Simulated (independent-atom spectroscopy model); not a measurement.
# Angle-resolved photoemission from 0.38 nm AlAs on Al₂O₃

Simulated: angle-resolved photoelectron peak ratio of a uniform film on a substrate, with effective attenuation lengths from TPP-2M inelastic mean free paths (nominal band gaps) corrected for elastic scattering by the single-scattering albedo, Dirac-Hartree-Slater cross sections, magic-angle geometry in the dipole approximation. Angles are from the surface normal. Film AlAs (3.68 g/cm³) on Al₂O₃ (3.95 g/cm³), photon energy 1486.7 eV, peaks As 3p3/2 (film) and O 1s (substrate).

Attenuation lengths: 2.58 nm for the film peak in the film, 1.93 nm for the substrate peak in the film and 2.06 nm in the substrate.

The ratio is R = R∞·[1 − exp(−d/(L_f cos θ))]/exp(−d/(L_s cos θ)), with L_f and L_s the first two lengths and R∞ = 0.3587 the ratio of the bulk signals, which holds the third.

```
emission angle (°)  film/substrate ratio
                 0                0.0599
                10                0.0609
                20                0.0642
                30                0.0705
                40                0.0812
                45                0.0892
                50                0.0999
                55                 0.115
```
